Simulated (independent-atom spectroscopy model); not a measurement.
Calculated by the mixture rule from the Elam, Ravel and Sieber tables (narrow beam). Densities come from database cells, mostly DFT-relaxed, and some compounds are hypothetical. Photon energy 511 keV.

Question: Which material comes closest to a target of 19 for narrow-beam half-value layer (mm)?
A. BaCe₂S₄ (5.215 g/cm³)
B. Hf₂CuSb₃ (9.872 g/cm³)
C. Ca₂FeCuSO₃ (4.147 g/cm³)
D. Ce₃Cu₄Ge₄ (7.791 g/cm³)
E. AlGaP₂O₈ (2.637 g/cm³)

Answer: C. The values are Hf₂CuSb₃ 6.48; Ce₃Cu₄Ge₄ 9.82; BaCe₂S₄ 13.7; Ca₂FeCuSO₃ 19.6; AlGaP₂O₈ 31.1.
